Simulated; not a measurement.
RbBr:
```yaml
crystal:
  lattice:
    - [0.00000, 3.48745, 3.48745]
    - [3.48745, 0.00000, 3.48745]
    - [3.48745, 3.48745, 0.00000]
  atoms:
    - { symbol: Rb, position: [0.00000, 0.00000, 0.00000] }
    - { symbol: Br, position: [0.50000, 0.50000, 0.50000] }
```

Relaxed with HSE06.

Task: Give the Bader charges and basin volumes of the independent atoms, HSE06 in a plane-wave PAW code.

Result: 

| atom | Bader charge (e) | Bader volume (Å³) |
|---|---|---|
| Rb1 | +0.85 | 30.6 |
| Br2 | -0.85 | 50.2 |

Space group Fm-3m (rock salt). The cell was relaxed with HSE06 under the symmetry of its start. The two volumes add up to less than the cell's 84.8 Å³: part of the space is counted to neither atom, so they aren't full Bader basins, which would fill the cell.

Potentials: the later of the program's two PAW sets.
